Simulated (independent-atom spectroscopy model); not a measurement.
**X-ray reflectivity of Si₃N₄ / Si**

Simulated: specular X-ray reflectivity by Parratt recursion with Névot-Croce roughness and Henke factors; no beam divergence or background; θ is the grazing angle of incidence, not 2θ. Photon energy 17479.3 eV; layers from the top.

```
layer  density (g/cm³)  thickness (nm)  roughness of its top (nm)
Si₃N₄             3.04            1.92                        0.1
   Si             2.33       substrate                       0.52
```

```tsv
θ (°)	log₁₀ R
0.1	-0.02
0.15	-1.53
0.2	-2.08
0.25	-2.46
0.3	-2.75
0.35	-2.99
0.4	-3.20
0.45	-3.40
0.5	-3.58
0.55	-3.76
0.6	-3.93
0.65	-4.10
0.7	-4.26
0.75	-4.41
0.8	-4.56
0.85	-4.70
0.9	-4.82
0.95	-4.93
1	-5.03
1.05	-5.12
1.1	-5.19
1.15	-5.27
1.2	-5.33
1.25	-5.40
1.3	-5.46
1.35	-5.53
1.4	-5.59
1.45	-5.66
1.5	-5.72
1.55	-5.79
1.6	-5.85
1.65	-5.91
1.7	-5.97
1.75	-6.03
1.8	-6.09
1.85	-6.15
1.9	-6.20
1.95	-6.25
2	-6.31
2.05	-6.36
2.1	-6.41
2.15	-6.46
2.2	-6.51
2.25	-6.56
2.3	-6.60
2.35	-6.65
2.4	-6.70
2.45	-6.74
2.5	-6.79
2.55	-6.83
2.6	-6.88
2.65	-6.92
2.7	-6.96
2.75	-7.01
2.8	-7.05
2.85	-7.09
2.9	-7.13
2.95	-7.18
3	-7.22
3.05	-7.26
```

The reflectivity stays below one half from 0.15° on. Away from its ends the grid shows no minima deeper than 0.02 in log₁₀ R, and log₁₀ R is -7.3 at 3.05°.
